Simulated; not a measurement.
Rocksalt TlCl, relaxed with r2SCAN, was run under altered settings. All numbers are computed, without spin polarisation but where a row says otherwise.

```
Tl Cl
1.0
     0.00000    3.21636    3.21636
     3.21636    0.00000    3.21636
     3.21636    3.21636    0.00000
Tl Cl
1 1
Direct
  0.00000 0.00000 0.00000
  0.50000 0.50000 0.50000
```

The base run's other keys:
```yaml
kpoints:
  mp_grid: { grid: [6, 6, 6] }
hamiltonian:
  xc: pbesol
scf:
  occupations: { method: fixed }
  n_extra_bands: 4
```

It takes 6 iterations with 1291 plane waves at 420 eV and 16 k points, and leaves a mean stress of -0.96 GPa. The gap over this mesh is 2.268 eV. It ran on 4 threads of Arm Neoverse N1 (shared host).

Outcomes, with energy and stress as changes against the base:
```
                                                       setting            outcome  ΔF (meV/atom)  Δ mean stress (GPa)  gap on the mesh (eV)  iterations  wall time
                              scf.occupations: fermi_dirac 0.2          converged            0.0                 0.00                 2.268           6      0.9 s
                               kpoints.mp_grid.grid: [2, 2, 2]          converged           +118                +1.92                 2.188           6      0.6 s
scf.occupations: cold 0.5 (narrowed to 0.32 eV by the program)          converged            0.0                 0.00                 2.268           8     0.89 s
                                            basis.ecutwfc: 300  converged, warned            +32                +0.04                 2.270           6     0.66 s
                                            basis.ecutwfc: 600          converged           -0.6                 0.00                 2.268           6        1 s
                                 scf.occupations: gaussian 0.5          converged            0.0                 0.00                 2.268           6     0.77 s
                        scf.occupations: methfessel_paxton 0.2          converged            0.0                 0.00                 2.268           6     0.77 s
                        kpoints.mp_grid.shift: [0.5, 0.5, 0.5]  converged, warned           -0.1                 0.00                 2.628           6     0.99 s
                                           scf.mixing.ndim: 30          converged            0.0                 0.00                 2.268           6     0.76 s
                              scf.mixing.preconditioner: resta          converged            0.0                 0.00                 2.268           7     0.79 s
                             scf.mixing.preconditioner: kerker          converged            0.0                 0.00                 2.268           8     0.81 s
                            kpoints.mp_grid.shift: [0, 0, 0.5]  converged, warned           -0.1                 0.00                 2.628           6     0.96 s
                                         scf.n_extra_bands: 24          converged            0.0                 0.00                 2.268           7      1.1 s
```
A dash marks a value that wasn't obtained or can't be compared. Stress is positive in compression. The base took 1.3 s.

- kpoints.mp_grid.grid: [2, 2, 2]. The free energy moves by +118 meV an atom, the mean stress by +1.92 GPa and the gap on the mesh by -0.080 eV (to 2.188). The mesh is too coarse.
- basis.ecutwfc: 300. 749 plane waves in place of 1291. The free energy moves by +32 meV an atom, the mean stress by +0.04 GPa and the gap on the mesh by +0.001 eV (to 2.270). The basis is too small: these are errors of the cutoff. Warned: cutoff below recommended.
- kpoints.mp_grid.shift: [0.5, 0.5, 0.5]. The free energy moves by -0.1 meV an atom, the mean stress by 0.00 GPa and the gap on the mesh by +0.360 eV (to 2.628). The mesh breaks the crystal's symmetry, so the stress, and any force that symmetry no longer fixes, lose it too. The gap changes mostly because other points are sampled; a mesh that misses a band edge overestimates it. Warned: symmetry narrowed by mesh.
- kpoints.mp_grid.shift: [0, 0, 0.5]. The free energy moves by -0.1 meV an atom, the mean stress by 0.00 GPa and the gap on the mesh by +0.360 eV (to 2.628). The mesh breaks the crystal's symmetry, so the stress, and any force that symmetry no longer fixes, lose it too. The gap changes mostly because other points are sampled; a mesh that misses a band edge overestimates it. Warned: symmetry narrowed by mesh.

Within 1 meV an atom, 0.1 GPa and 0.005 eV of the base stay: scf.occupations: fermi_dirac 0.2; scf.occupations: cold 0.5; basis.ecutwfc: 600; scf.occupations: gaussian 0.5; scf.occupations: methfessel_paxton 0.2; scf.mixing.ndim: 30; scf.mixing.preconditioner: resta; scf.mixing.preconditioner: kerker; scf.n_extra_bands: 24.

Spin-orbit coupling is left out; in compounds of Pb, Bi, Tl or Hg it can lower a gap by up to about 1 eV, split its edges or invert the bands.
